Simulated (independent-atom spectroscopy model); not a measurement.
Ion backscattering of NiS₂

Material: NiS₂, density 4.46 g/cm³ (from a cell in the Crystallography Open Database). Calculated for a thin film: kinematic factor at the mean atomic weight, Rutherford cross section in the laboratory frame with L'Ecuyer screening, area = atoms × cross section. Energy loss, isotope splitting and nuclear resonances are left out, resolution is ideal, and atoms about as light as the ion give no peak.

Input settings:

```yaml
task: "rbs"
elements: ["Ni", "S"]
counts: [1, 2]
density: 4.46   # g/cm^3
ion: "He"
ion_energy: 1.5   # MeV
scattering_angle: 170   # deg
```

Conditions: 1.5 MeV ⁴He ions, scattering angle 170°.

```
energy (keV)  assignment  relative intensity  kinematic factor  cross section (b/sr)
         911           S                64.1            0.6076                 0.579
        1144          Ni               100.0            0.7625                  1.81
```

Task: How do the shares of the listed intensity compare with the atomic fractions?

Result: Ni: 60.9 % of the intensity, 33.3 % of the atoms; S: 39.1 % of the intensity, 66.7 % of the atoms. The Rutherford cross section grows roughly as Z².
